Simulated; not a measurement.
Data:

BaN2:
```
BaN2
1.0
    3.51984     2.17514     0.00000
   -3.51984     2.17514     0.00000
   -1.83236     0.00000     6.95629
Ba N
2 4
Direct
  0.79615   0.79615   0.75000
  0.20385   0.20385   0.25000
  0.15277   0.55717   0.54541
  0.84723   0.44283   0.45459
  0.55717   0.15277   0.95459
  0.44283   0.84723   0.04541
```

This is the PBEsol-relaxed structure.

All from PBEsol (plane waves, PAW), unless another level is named. Predict the electronic character.

metallic (no gap).

Give the formation energy from the elements (no fitted shifts).

-0.66 eV/atom.

What about the density of states at the Fermi level?

0.45 states/eV per atom (mean over ±0.08 eV).

Give the gap with spin–orbit coupling.

none (metallic).

Space group C2/c. The first step of the workflow began from a Materials Project structure, measured or hypothetical; the Crystallography Open Database copy checked does not list it. Its standing as an ambient phase is unchecked. The PBEsol relaxation kept the symmetry of its start; its stability against distortions is not shown here. The references are the lowest solids computed at this level, not always the standard phases (solids in place of the gases). Scalar-relativistic: spin–orbit coupling is off unless named, which matters more the heavier the elements.

Potentials: the later of the program's two PAW sets.
